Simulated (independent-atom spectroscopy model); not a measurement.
Calculated for a thin film: kinematic factor at the mean atomic weight, Rutherford cross section in the laboratory frame with L'Ecuyer screening, area = atoms × cross section. Energy loss, isotope splitting and nuclear resonances are left out, resolution is ideal, and atoms about as light as the ion give no peak. Conditions: 1 MeV ⁴He ions, scattering angle 160°.

Question: Which composition gives this spectrum?

| energy (keV) | relative intensity |
| --- | --- |
| 371 | 31.6 |
| 525 | 38.0 |
| 768 | 100.0 |

In this model the signal per atom, relative to the largest, is 0.0789 for the peak at 371, 0.190 for the peak at 525, 1.00 for the peak at 768.

A. Mg₂Co₃O₈
B. MgCo₄O₈
C. MgCoO₃
D. Mg₂CoO₄

Answer: D. Assignments: 371 O, 525 Mg, 768 Co. Intensity over signal per atom gives O 31.6/0.0789 ≈ 400, Mg 38.0/0.190 ≈ 200, Co 100.0/1.00 ≈ 100, in the ratio 4 : 2 : 1.
